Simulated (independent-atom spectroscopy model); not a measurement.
# Ion backscattering of CaMnBi₂

Material: CaMnBi₂, density 7.594 g/cm³ (from a cell in the Crystallography Open Database). Simulated ion backscattering from a thin film (Rutherford cross sections with L'Ecuyer screening, mean atomic weights, no energy loss or resonances); ideal resolution, and atoms about as light as the ion give no peak.

Conditions: 1 MeV ⁴He ions, scattering angle 160°.

```
energy (keV)  assignment  relative intensity  kinematic factor  cross section (b/sr)
         678          Ca                 2.9            0.6779                  2.15
         753          Mn                 4.6            0.7534                  3.38
         928          Bi               100.0            0.9284                  36.6
```
